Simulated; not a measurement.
RuS$_{2}$ in space group Pa-3 (No. 205; Ru on 4a, S on 8c) at seven volumes, DFT-PBEsol with PAW potentials, atoms relaxed at each in a fixed cubic cell. One row is withheld.

```tsv
V (Å³/atom)	P (GPa)	gap on the k-mesh (eV)
13.178	?	?
13.612	14.19	0.48
14.047	6.48	0.48
14.481	0.00	0.49
14.916	-5.43	0.51
15.350	-9.99	0.51
15.784	-13.79	0.50
```

Problem. Fit the shown pressures and predict the withheld one.

Solution. P = (3/2)B₀(x^(7/2) − x^(5/2))[1 + (3/4)(B′ − 4)(x − 1)] with x = (V₀/V)^(2/3). Least squares on the six rows gives V₀ = 14.481 Å³/atom, B₀ = 197 GPa, B′ = 4.85. At V = 13.178, x = 1.0649 and P = 23.36 GPa. The run itself gave 23.38 GPa.

Problem. Do the same for the gap.

Solution. A parabola in y = ln(V/V₀) gives E_g = 0.50 + (0.2)y + (-2)y² eV; at y = -0.0943 that is 0.46 eV. The run gave 0.46 eV.

Symmetry was held in the PBEsol relaxation. The run is not spin-polarised. Scalar-relativistic: spin–orbit coupling is off unless named, which matters more the heavier the elements.

Potentials: the later of the program's two PAW sets.
